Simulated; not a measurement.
Starting cell, hypothetical TaAs (CsCl type):

```xyz
4
Lattice="6.4290 0.0000 0.0000 0.0000 3.2145 0.0000 0.0000 0.0000 3.2145" Properties=species:S:1:pos:R:3 pbc="T T T"
Ta     0.0000     0.0000     0.0000
Ta     3.2145     0.0000     0.0000
As     1.6073     1.6073     1.6073
As     4.8218     1.6073     1.6073
```

A phonon eigenvector at X = (0.5, 0.0, 0.0) is frozen into this cell: atom i moves by Q times the vector below, so Q is the largest atomic displacement, in Å. The cell is held. It is one choice among 2 degenerate patterns. (q is in reciprocal vectors of the primitive cell; the cell shown is doubled to hold the pattern.)

```csv
atom,x,y,z
Ta1,0.000,0.000,1.000
Ta2,0.000,0.000,-1.000
```

Atoms not listed stay in place.

Level of theory: PBE (plane waves to 420 eV, PAW, scalar-relativistic). k mesh 7×14×14 (Γ-centred), Fermi-Dirac smearing 0.05 eV. The energy includes the smearing's −TS. With partly filled bands, energies and forces of such displacements shift with the k mesh and the smearing. Spin-orbit coupling is left out, though Ta is heavy. TaAs is run without spin polarisation. TaAs was placed on the CsCl prototype; in this space group it isn't among the measured cells at hand, so it is a hypothetical phase, unless it forms under other conditions. TaAs was relaxed with its symmetry unable to fall. The zero of ΔE is the undisplaced structure. The last digit holds for this mesh only.

```json
[
 {"Q (Å)": "-0.180", "ΔE (meV/cell)": "withheld"},
 {"Q (Å)": "-0.150", "ΔE (meV/cell)": "122.3"},
 {"Q (Å)": "-0.120", "ΔE (meV/cell)": "78.6"},
 {"Q (Å)": "-0.090", "ΔE (meV/cell)": "44.3"},
 {"Q (Å)": "-0.060", "ΔE (meV/cell)": "19.7"},
 {"Q (Å)": "-0.030", "ΔE (meV/cell)": "4.9"},
 {"Q (Å)": "0.000", "ΔE (meV/cell)": "0.0"},
 {"Q (Å)": "0.030", "ΔE (meV/cell)": "4.9"},
 {"Q (Å)": "0.060", "ΔE (meV/cell)": "19.7"},
 {"Q (Å)": "0.090", "ΔE (meV/cell)": "44.3"},
 {"Q (Å)": "0.120", "ΔE (meV/cell)": "78.6"},
 {"Q (Å)": "0.150", "ΔE (meV/cell)": "122.3"},
 {"Q (Å)": "0.180", "ΔE (meV/cell)": "withheld"}
]
```

### Question
Fit an even polynomial form (powers 2, 4) to the given rows and predict ΔE at Q = 0.180.

### Answer
Least squares on the 11 given rows: ΔE = (5490)·Q² + (-2402)·Q⁴, in meV/cell with Q in Å; root-mean-square residual 0.03 meV/cell. At 0.180 the fit gives 175.4 meV/cell; the calculation gives 174.5 meV/cell, so the extrapolation is off by 0.9 (+0.5 %). The quadratic term alone would give 177.9 meV/cell.

(A displaced cell: forces are minus the slopes of the energy, force constants its curvatures, and phonons follow from these.)
